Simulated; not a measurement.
CdI2:
```cif
data_Cd3I6
_chemical_formula_sum 'Cd3 I6'
_space_group_name_H-M_alt 'P 1'
_space_group_IT_number 1
_cell_length_a 4.26461
_cell_length_b 4.26461
_cell_length_c 20.94993
_cell_angle_alpha 90.000
_cell_angle_beta 90.000
_cell_angle_gamma 120.000
loop_
_space_group_symop_operation_xyz
  'x, y, z'
loop_
_atom_site_label
_atom_site_type_symbol
_atom_site_fract_x
_atom_site_fract_y
_atom_site_fract_z
_atom_site_occupancy
Cd1 Cd 0.66667 0.33333 0.33310 1
Cd2 Cd 0.33333 0.66667 0.66690 1
Cd3 Cd 0.00000 0.00000 0.00000 1
I1 I 0.33333 0.66667 0.08196 1
I2 I 0.66667 0.33333 0.91804 1
I3 I 0.33333 0.66667 0.41505 1
I4 I 0.66667 0.33333 0.58495 1
I5 I 0.00000 0.00000 0.25113 1
I6 I 0.00000 0.00000 0.74887 1
```

This is the r²SCAN+D4-relaxed structure.

### Question
All from DFT-r²SCAN+D4 with PAW potentials, unless another level is named. Predict the Hill bulk and shear moduli.

### Answer
16.2 and 8.3 GPa.

### Question
What about the highest zone-centre frequency (without LO–TO term)?

### Answer
149 cm^-1.

Space group P-3m1. The first step of the workflow began from a Materials Project structure, measured or hypothetical; the Crystallography Open Database files this formula in space group No. 164, but the cells were not matched. Its standing as an ambient phase is unchecked. Symmetry was held in the r²SCAN+D4 relaxation; its stability against distortions is not shown here. Scalar-relativistic: spin–orbit coupling is off unless named, which matters more the heavier the elements.

Potentials: the later of the program's two PAW sets.
